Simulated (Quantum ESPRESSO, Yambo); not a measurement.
**GaAl₃N₄: DFT and GW levels**

GaAl$_{3}$N$_{4}$ has the cubic space group P-43m (No. 215), Pearson symbol cP8. Lattice parameters: a = b = c = 4.407 Å, α = β = γ = 90.00°. N on 4e is surrounded by 3 Al at 1.895 Å and 1 Ga at 1.949 Å (tetrahedral). Al on 3c sees 4 N at 1.895 Å (tetrahedral). Ga on 1a is surrounded by 4 N at 1.949 Å (tetrahedral). (Neighbours: up to the widest gap in distance over summed covalent radii, below 1.35, at either atom; cation-cation contacts left out.)

Cell and atoms were relaxed with PBEsol from Materials Project entry mp-1019378, within its symmetry.

Starting point: PBE (stringent potentials; pw.x of Quantum ESPRESSO, ONCV potentials, no spin-orbit coupling). G0W0 in Yambo: 4×4×4 Γ-centred k mesh, bands 5 to 286 and a 12 Ry block in the screening, 286 bands in G with the Bruneval-Gonze terminator, plasmon pole fitted at 27.2 eV.

- PBE gap along the band path = 3.45 eV
- PBE gap between the mesh's edge points (Γ → Γ) = 3.45 eV
- G0W0 gap between the same points = 4.56 eV

```json
[
 {"k point": "Γ", "band": "VB", "E PBE (eV)": "0.00", "E QP (eV)": "-0.80", "shift (eV)": "-0.80", "Z": "0.79"},
 {"k point": "Γ", "band": "CB", "E PBE (eV)": "3.45", "E QP (eV)": "3.76", "shift (eV)": "0.31", "Z": "0.84"},
 {"k point": "X", "band": "VB", "E PBE (eV)": "-0.93", "E QP (eV)": "-1.89", "shift (eV)": "-0.96", "Z": "0.79"},
 {"k point": "X", "band": "CB", "E PBE (eV)": "5.62", "E QP (eV)": "6.19", "shift (eV)": "0.57", "Z": "0.82"},
 {"k point": "M", "band": "VB", "E PBE (eV)": "-0.53", "E QP (eV)": "-1.40", "shift (eV)": "-0.87", "Z": "0.79"},
 {"k point": "M", "band": "CB", "E PBE (eV)": "7.33", "E QP (eV)": "8.36", "shift (eV)": "1.03", "Z": "0.80"},
 {"k point": "R", "band": "VB", "E PBE (eV)": "-0.37", "E QP (eV)": "-1.21", "shift (eV)": "-0.83", "Z": "0.79"},
 {"k point": "R", "band": "CB", "E PBE (eV)": "5.56", "E QP (eV)": "6.29", "shift (eV)": "0.73", "Z": "0.83"}
]
```

Energies count from the PBE valence-band maximum.

Nearest settings tried, and what they do to the gap: 153 bands in G: +12 meV; 153 bands in W, 153 bands in G: -20 meV; 7 Ry block (203 vectors against 461): -156 meV. Not varied: mesh. So the settings aren't converged at that level.

Spin-orbit splittings are left out.

The structure is a Materials Project entry; no match was found in the copy of COD used, and its stability was not checked.
